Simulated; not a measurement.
Here is the system:

Mg2Ge (anti-fluorite)

```yaml
crystal:
  lattice:
    - [0.00000, 3.21058, 3.21058]
    - [3.21058, 0.00000, 3.21058]
    - [3.21058, 3.21058, 0.00000]
  atoms:
    - { symbol: Ge, position: [0.00000, 0.00000, 0.00000] }
    - { symbol: Mg, position: [0.25000, 0.25000, 0.25000] }
    - { symbol: Mg, position: [0.75000, 0.75000, 0.75000] }
```

In this cell atom 2 (Mg, nearest neighbour Ge at 2.780 Å; its periodic images, 4.5 Å or more away, move with it) is moved by s along Cartesian [111], unit vector (0.577, 0.577, 0.577); all other atoms and the cell stay fixed.

Method: PBE (plane waves to 420 eV, PAW, scalar-relativistic). k mesh 7×7×7 (Γ-centred), Fermi-Dirac smearing 0.05 eV. Energies are smeared free energies. As the smearing reaches across the gap at some points, energies and forces of such displacements shift with the k mesh and the smearing. Mg2Ge was relaxed with its symmetry unable to fall. The PAW data are the program's earlier set. ΔE is measured from the undisplaced structure.

The scan covers s from -0.560 to 0.560 Å in 11 points.

**Question.** Is this a single well or a double well?

**Answer.** A single well with its minimum at or next to zero displacement.

**Question.** Is the energy the same for displacements of ±0.560 Å, and if not, which side lies higher?

**Answer.** Not even: the negative side lies higher at ±0.560 Å. With its periodic images moving along, the atom's site symmetry in this cell is -43m.

**Question.** What force acts on the atom along the line at s = -0.560 Å?

**Answer.** 4.43 eV/Å.

**Question.** What is the energy change at s = 0.560 Å?

**Answer.** 406 meV/cell.

**Question.** What is the force constant k = d²E/ds² of this move at s = 0?

**Answer.** 3.89 eV/Å².

(For displaced atoms, the force is minus the slope of the energy, and its curvature is a force constant, which sets phonon frequencies.)
